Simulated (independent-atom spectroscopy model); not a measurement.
X-ray reflectivity of In₂O₃ / GaAs

Simulated: specular X-ray reflectivity by Parratt recursion with Névot-Croce roughness and Henke factors; no beam divergence or background; θ is the grazing angle of incidence, not 2θ. Photon energy 8047.8 eV; layers from the top.

```
layer  density (g/cm³)  thickness (nm)  roughness of its top (nm)
In₂O₃             6.93            4.61                       0.54
 GaAs             5.32       substrate                       0.52
```

(θ (°), log₁₀ R): (0.100, -0.02), (0.150, -0.03), (0.200, -0.05), (0.250, -0.07), (0.300, -0.14), (0.350, -0.67), (0.400, -0.96), (0.450, -1.18), (0.500, -1.38), (0.550, -1.58), (0.600, -1.77), (0.650, -1.96), (0.700, -2.16), (0.750, -2.37), (0.800, -2.58), (0.850, -2.80), (0.900, -3.02), (0.950, -3.24), (1.000, -3.42), (1.050, -3.56), (1.100, -3.64), (1.150, -3.68), (1.200, -3.70), (1.250, -3.72), (1.300, -3.75), (1.350, -3.79), (1.400, -3.85), (1.450, -3.92), (1.500, -4.01), (1.550, -4.11), (1.600, -4.23), (1.650, -4.37), (1.700, -4.53), (1.750, -4.69), (1.800, -4.87), (1.850, -5.06), (1.900, -5.23), (1.950, -5.38), (2.000, -5.47), (2.050, -5.51), (2.100, -5.52), (2.150, -5.53), (2.200, -5.54), (2.250, -5.56), (2.300, -5.60), (2.350, -5.66), (2.400, -5.73), (2.450, -5.82), (2.500, -5.93), (2.550, -6.06)

The reflectivity stays below one half from 0.35° on. Away from its ends the grid shows no minima deeper than 0.02 in log₁₀ R, and log₁₀ R is -6.1 at 2.55°.
